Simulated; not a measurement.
Starting cell, MoSe2 (2H-MoS2 type, space group P6_3/mmc):

```yaml
crystal:
  lattice:
    - [3.27711, 0.00000, 0.00000]
    - [-1.63855, 2.83806, 0.00000]
    - [0.00000, 0.00000, 12.73180]
  atoms:
    - { symbol: Mo, position: [0.33333, 0.66667, 0.25000] }
    - { symbol: Mo, position: [0.66667, 0.33333, 0.75000] }
    - { symbol: Se, position: [0.33333, 0.66667, 0.61852] }
    - { symbol: Se, position: [0.66667, 0.33333, 0.11852] }
    - { symbol: Se, position: [0.66667, 0.33333, 0.38148] }
    - { symbol: Se, position: [0.33333, 0.66667, 0.88148] }
```

In each cell atom 1 (Mo, nearest neighbour Se at 2.526 Å; its periodic images, 3.3 Å or more away, move with it) moves by s·(0.649, -0.374, -0.663) (towards the nearest neighbour), the rest being held.

Level of theory: PBE-D3(BJ) (plane waves to 420 eV, PAW, scalar-relativistic). k mesh 9×9×2 (Γ-centred), Fermi-Dirac smearing 0.05 eV. E stands for the smeared free energy. Left out: 3 of 11 points, with atoms too close for the PAW data. As the smearing reaches across the gap at some points, energies and forces of such displacements shift with the k mesh and the smearing. MoSe2 is run without spin polarisation. MoSe2 was relaxed with its symmetry unable to fall. ΔE is measured from the undisplaced structure. The last digit holds for this mesh only.

```tsv
s (Å)	ΔE (meV/cell)
-0.608	3714.5
-0.456	2176.7
-0.304	986.5
-0.152	247.5
0.000	0.0
0.152	253.1
0.304	1048.8
0.456	2502.9
```

### Question
What force constant k = d²E/ds² at s = 0 does the table give?

### Answer
22 eV/Å². It is the second difference of the nearest points, corrected with the next pair.

### Question
With k = 21.56 eV/Å² from the forces, is the well harmonic out to s = 0.456 Å?

### Answer
½ks² = 2241 meV/cell against the computed 2503 meV/cell, so the well is stiffer than harmonic there.

(For displaced atoms, the force is minus the slope of the energy, and its curvature is a force constant, which sets phonon frequencies.)
